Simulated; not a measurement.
TiPbO₃ (cubic perovskite)

```
CELL_PARAMETERS angstrom
      3.96648     0.00000     0.00000
      0.00000     3.96648     0.00000
      0.00000     0.00000     3.96648
ATOMIC_POSITIONS crystal
  Pb 0.00000 0.00000 0.00000
  Ti 0.50000 0.50000 0.50000
  O  0.00000 0.50000 0.50000
  O  0.50000 0.50000 0.00000
  O  0.50000 0.00000 0.50000
```

In this cell atom 3 (O, nearest neighbour Ti at 1.983 Å; its periodic images, 4.0 Å or more away, move with it) is moved by u·(1.000, 0.000, 0.000) + v·(0.000, 1.000, 0.000); the rest is frozen.

Method: PBE (plane waves to 420 eV, PAW, scalar-relativistic). k mesh 7×7×7 (Γ-centred), Fermi-Dirac smearing 0.05 eV. Energies are smeared free energies. Points where atoms come too close for the PAW data are left out (x in tables, blank in figures). Spin-orbit coupling is left out, though Pb is heavy. This is a high-temperature form of TiPbO3. TiPbO3 is run without spin polarisation. TiPbO3 was relaxed with its symmetry unable to fall. The zero of ΔE is the undisplaced structure. Axes are in Å.

```tsv
ΔE (meV/cell)	u = -0.300	u = -0.150	u = 0.000	u = 0.150	u = 0.300
v = -0.300	622	248	158	248	622
v = -0.150	x	…	38	…	x
v = 0.000	x	93	0	93	x
v = 0.150	x	…	38	…	x
v = 0.300	622	248	158	248	622
```

Q: What belongs in the gaps?

A: 
- v = -0.150, u = -0.150: 130
- v = -0.150, u = 0.150: 130
- v = 0.150, u = -0.150: 130
- v = 0.150, u = 0.150: 130

(For displaced atoms, the force is minus the slope of the energy, and its curvature is a force constant, which sets phonon frequencies.)
